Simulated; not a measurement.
In PBE (plane waves, PAW), La$_{3}$Tl in the Cu3Au type structure (Pm-3m) relaxes to a = 5.083 Å. Tl has 12 nearest neighbours from 3.59 Å (cuboctahedral). Against the elements it lies at -240 meV/atom, with no fitted shifts.

Electronic character: metallic (no gap).

An equation-of-state fit gives a bulk modulus of 378 kbar.

The workflow started from an entry of the Crystallography Open Database (COD). Whether it is the stable phase at ambient conditions was not checked. Symmetry was held in the PBE relaxation; its stability against distortions is not shown here. The references are the lowest solids computed at this level, not always the standard phases. Spin–orbit coupling is left out wherever it is not named.

Potentials: the later of the program's two PAW sets.
